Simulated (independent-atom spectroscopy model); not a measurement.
# Simulated characterisation of PHPbO₄

Density 5.451 g/cm³ (from a DFT-relaxed cell); formula mass 303 g/mol; mass fractions P 10.2 %, H 0.3 %, Pb 68.3 %, O 21.1 %.

**Core-loss edges.** Calculated core-loss signals from Born partial cross sections, each subshell integrated from its own tabulated edge; fine structure, white lines and giant resonances are missing. The tabulated P 2p energy lies about 5 eV above that of elemental phosphorus, near the values of phosphates. Listed are K, p, d and f edges from 35 to 3200 eV; where a pair is split by more than 0.35 of the window only the lower edge is given, and overlap of windows is ignored.

Conditions: 200 keV beam, collection semi-angle 10 mrad, window 50 eV.

```tsv
edge (eV)	assignment	relative intensity	cross section (b)
83	Pb O3	48.6	18500
135	P L2,3	100.0	38000
137	Pb N6,7	10.9	4120
412	Pb N5	1.3	491
532	O K	8.0	755
644	Pb N3	0.64	241
2146	P K	0.046	17.4
2484	Pb M5	0.080	30.5
```

**Photon attenuation.** Calculated by the mixture rule from the Elam, Ravel and Sieber tables (narrow beam).

| hν (keV) | μ/ρ (cm²/g) | half-value layer (mm) | photo (%) | coherent (%) | incoherent (%) |
| --- | --- | --- | --- | --- | --- |
| 5 | 538.6 | 0.00236 | 98.9 | 1.1 | 0.0 |
| 8.048 | 164.0 | 0.00775 | 97.4 | 2.6 | 0.0 |
| 9.22 | 116.2 | 0.0109 | 96.7 | 3.3 | 0.1 |
| 17.48 | 83.89 | 0.0152 | 97.6 | 2.3 | 0.1 |
| 50 | 5.592 | 0.227 | 89.8 | 8.2 | 2.1 |
| 75 | 2.006 | 0.634 | 82.3 | 11.9 | 5.8 |
| 80 | 1.714 | 0.742 | 80.7 | 12.5 | 6.7 |
| 100 | 3.845 | 0.331 | 93.2 | 3.9 | 3.0 |
| 125 | 2.213 | 0.575 | 90.5 | 4.6 | 5.0 |
| 511 | 0.1342 | 9.48 | 40.0 | 5.7 | 54.4 |
